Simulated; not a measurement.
## SrMg: what symmetry allows forces and stress to be

```
CELL_PARAMETERS angstrom
6.06259 -0.09995 0.00000
-0.06700 4.06404 0.00000
0.00000 0.00000 5.83300
ATOMIC_POSITIONS crystal
Sr 0.25000 0.50000 0.76952
Sr 0.75000 0.50000 0.23048
Mg 0.75000 0.00000 0.82041
Mg 0.25000 0.00000 0.17959
```

All numbers below come from DFT PBEsol, scalar-relativistic, plane waves, PAW.

Cutoff 420 eV; k points 8×10×8 on the computed 4-atom cell (Γ-centred); Gaussian smearing, width 0.10 eV; no spin polarisation.

This distorted cell has space group P2/c, with 4 operations.

**Question.** Without a calculation: in which directions can each atom feel a force?

**Answer.** A force must be left unchanged by every operation that keeps its atom in place, so it lies in the space that those operations leave fixed. Atoms that the group maps onto each other feel forces of one size.
```csv
atom,site symmetry,operations at the site,equivalent to atom,allowed force (Cartesian)
Sr1,2,2,1,"along (0.00, 0.00, 1.00)"
Sr2,2,2,1,"along (0.00, 0.00, 1.00)"
Mg3,2,2,3,"along (0.00, 0.00, 1.00)"
Mg4,2,2,3,"along (0.00, 0.00, 1.00)"
```

That leaves 2 independent force components of 12. A relaxation in this cell that keeps the symmetry moves the atoms in these directions alone.

**Question.** And the stress tensor?

**Answer.** It must be invariant under the point group, which leaves 4 independent components: yz, xz vanish.

**Question.** Do the computed values obey this?

**Answer.** Yes. Forces (eV/Å):
```
Sr1  0.000  0.000 -1.159
Sr2  0.000  0.000  1.159
Mg3  0.000  0.000 -0.969
Mg4  0.000  0.000  0.969
```

Stress (GPa, compression positive, xx yy zz yz xz xy): -1.92 1.95 2.71 0.00 0.00 0.53. The program imposes the same operations on density, forces and stress, so this confirms the analysis and is no independent test of the calculation.

Cost: the PBEsol single point behind this (4 atoms in its input) took 38 s of wall time on one thread (processor not recorded). The program was a development build.
